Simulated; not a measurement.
TiPbO$_{3}$:
```
TiPbO3
1.0
    3.93496     0.00000     0.00000
    0.00000     3.93496     0.00000
    0.00000     0.00000     3.93496
Pb Ti O
1 1 3
Cartesian
  0.00000   0.00000   0.00000
  1.96748   1.96748   1.96748
  0.00000   1.96748   1.96748
  1.96748   1.96748   0.00000
  1.96748   0.00000   1.96748
```

Cartesian axes are those of the cell as given.

Give the high-frequency dielectric tensor and the Born effective charge tensors of the independent atoms from DFPT, r²SCAN (plane waves, PAW).


ε∞:
```
7.59  0.00  0.00
0.00  7.59  0.00
0.00  0.00  7.59
```
Z* of atom 1 (Pb), rows: field, columns: displacement, in e:
```
3.87  0.00  0.00
0.00  3.87  0.00
0.00  0.00  3.87
```
Z* of atom 2 (Ti), rows: field, columns: displacement, in e:
```
7.09  0.00  0.00
0.00  7.09  0.00
0.00  0.00  7.09
```
Z* of atom 3 (O), rows: field, columns: displacement, in e:
```
-5.81   0.00   0.00
 0.00  -2.58   0.00
 0.00   0.00  -2.58
```

Static charges for comparison (Bader): Pb1 +1.45, Ti2 +2.35, O3 -1.27 e. Born charges measure polarisation by displacement and can exceed these by far.

Space group Pm-3m (cubic perovskite). This is a known high-temperature phase of the composition, computed here at zero pressure and temperature. The r²SCAN relaxation kept the symmetry of its start. At this level the phase is dynamically unstable (imaginary phonons). No spin polarisation was allowed. Spin–orbit coupling is left out wherever it is not named.

Potentials: the later of the program's two PAW sets.
